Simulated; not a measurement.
**Which compounds prefer PtS type, P4₂/mmc, which zinc blende?**

Screening note. The same compounds were relaxed in two structure types, A (PtS type, P4₂/mmc) and B (zinc blende). The sign of the energy difference maps which chemistry favours which net.

SiC serves as the reference. Energies compare within a row alone.

### Data

Computed with a plane-wave PAW program. energies: PBE, total energy at 0 K with the change to a 700 eV cutoff added (comparable within one formula alone); volumes: PBE, relaxed cell; gaps, gap of B: PBE; electronegativity spread: pymatgen's element table; height above the lowest phase: PBE, against the lowest phase of the formula computed here.

Model: ΔE = E(B) − E(A); volume change = V(B)/V(A) − 1; shift = ΔE − ΔE_ref.

```
crystal         E of A (eV/atom)  E of B (eV/atom)  V of A (Å³/atom)  V of B (Å³/atom)  gap of A (eV)  gap of B (eV)  electronegativity spread (Pauling)  lower of the two above the lowest phase (meV/atom)  E(B) − E(A) (meV/atom)  volume change (%)  ΔE against the reference (meV/atom)
--------------  ----------------  ----------------  ----------------  ----------------  -------------  -------------  ----------------------------------  --------------------------------------------------  ----------------------  -----------------  -----------------------------------
SiC, reference          −442.452          −443.582             11.12             10.50           0.00           1.37                                0.65                                                   1                   −1130               −5.6                                    0
BP                      −455.224          −456.225             11.97             11.76           0.00           1.25                                0.15                                                   0                 −1001.0               −1.8                                  129
AlP                     −646.559          −647.222             21.43             20.88           0.00           1.63                                0.58                                                   0                  −663.0               −2.6                                  467
GaAs                   −4319.382         −4319.929             24.73             23.70           0.00           0.16                                0.37                                                   0                  −547.0               −4.2                                  583
HgTe                  −10396.600        −10396.876             38.79             36.77           0.00           0.00                                0.10                                                   0                  −276.0               −5.2                                  854
```

Started from generated or typed cells, with no claim that the phase is known: SiC; AlP; HgTe. Runs started from generated or typed cells of the structure named: BP (for some of its values); GaAs (for some of its values). No claim is made that these are known or stable phases: BP; GaAs. No gap (0.00) means none at this level, which can close a small real gap. Spin–orbit coupling is left out unless named.

### Worked example

The steps for GaAs:

- ΔE = 1000 × (−4319.929 − (−4319.382)) = −547.0 meV/atom
- volume change: 100 × (23.70/24.73 − 1) = −4.2 %
- ΔE against the reference: (−547.0) − (−1130) = 583 meV/atom

### Result

By ΔE (most in favour of B first): SiC (−1130 ± 6.9), BP (−1001.0 ± 6.9), AlP (−663.0 ± 6.9), GaAs (−547.0 ± 6.9), HgTe (−276.0 ± 6.9). The ± follows from allowances picked for this note (energies 0.004 eV/atom, energies 0.004 eV/atom, 4 meV/atom on the figure itself), carried to first order and added in quadrature; ≈ joins neighbours closer than their two ± added in quadrature.

A is lower for no row; B is lower for SiC, BP, AlP, GaAs, HgTe. ΔE falls loosely with the electronegativity spread (rank correlation −0.70), but five rows don't show that ionicity is the cause: BP, with a spread of only 0.15, favours B more strongly than AlP with 0.58.

### Caveats

Phases never computed could lie lower. Vibrational terms are left out. Caveats that name a compound hold for one or both of its types. Rows are a sample of the formulas computed in both types, kept where one of the types is near the lowest computed phase for half the rows or more. Limits of the draw: compounds alone, the lowest cell of each type. As a rule kept out of such tables: 4f compounds, open-shell compounds run without a Hubbard term, cells found unstable in the tests at hand, cells close to a higher symmetry, and runs set to a pressure or over 12 % in volume from the crystal's fullest run.
